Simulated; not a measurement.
A geometry of N$_{2}$ away from equilibrium: the start of the relaxation of a generated cell, N2 built in the AFLOW prototype A_tP4_136_f. The numbers are results of PBEsol (plane waves to 420 eV, PAW, scalar-relativistic), not measurements. Γ-centred k-mesh 6×6×5 on the run's cell (coarser than for final values), Fermi–Dirac smearing 0.05 eV.

```xyz
4
Lattice="3.9570 0.0000 0.0000 0.0000 3.9570 0.0000 0.0000 0.0000 5.1090" Properties=species:S:1:pos:R:3:forces:R:3 pbc="T T T" free_energy=-1513.876 pressure_GPa=1.2
N      0.3878     0.3878     0.0000    0.2667    0.2667    0.0000
N      2.3663     1.5907     2.5545    0.2667   -0.2667    0.0000
N      1.5907     2.3663     2.5545   -0.2667    0.2667    0.0000
N      3.5692     3.5692     0.0000   -0.2667   -0.2667    0.0000
```

Positions in Å, forces in eV/Å, free energy of the cell in eV (comparable only within this code, potentials and settings). Largest force: 0.38 eV/Å, on N1, N2, N3, N4 (atoms numbered as listed); the geometry lies 0.01 eV/atom above the end of its relaxation.

No spin polarisation in the result. Without a van der Waals term the distances between weakly bound units are poorly fixed.

The run could not lose the symmetry of its start.
